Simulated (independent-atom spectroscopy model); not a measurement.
X-ray reflectivity of SnO₂ / ZrO₂ / Si

Calculated: specular X-ray reflectivity by Parratt recursion with Névot-Croce roughness and Henke factors; no beam divergence or background; θ is the grazing angle of incidence, not 2θ. Photon energy 10000 eV; layers from the top.

| layer | density (g/cm³) | thickness (nm) | roughness of its top (nm) |
| --- | --- | --- | --- |
| SnO₂ | 6.83 | 4.31 | 0.92 |
| ZrO₂ | 4.98 | 38 | 0.45 |
| Si | 2.33 | substrate | 0.6 |

```tsv
θ (°)	log₁₀ R
0.07	-0.01
0.09	-0.02
0.11	-0.02
0.13	-0.03
0.15	-0.03
0.17	-0.04
0.19	-0.05
0.21	-0.06
0.23	-0.09
0.25	-0.22
0.27	-0.50
0.29	-0.86
0.31	-0.91
0.33	-0.92
0.35	-1.45
0.37	-1.23
0.39	-1.26
0.41	-1.71
0.43	-1.69
0.45	-1.54
0.47	-1.80
0.49	-2.19
0.51	-1.96
0.53	-1.94
0.55	-2.31
0.57	-2.60
0.59	-2.33
0.61	-2.37
0.63	-2.82
0.65	-3.09
0.67	-2.75
0.69	-2.81
0.71	-3.37
0.73	-3.73
0.75	-3.24
0.77	-3.30
0.79	-4.03
0.81	-4.45
0.83	-3.73
0.85	-3.85
0.87	-4.90
0.89	-4.48
0.91	-4.03
0.93	-4.33
0.95	-6.46
0.97	-4.33
0.99	-4.09
1.01	-4.46
1.03	-5.67
1.05	-4.37
```

The reflectivity stays below one half from 0.27° on. Away from its ends the grid shows 10 minima deeper than 0.02 in log₁₀ R, and log₁₀ R is -4.4 at 1.05°.
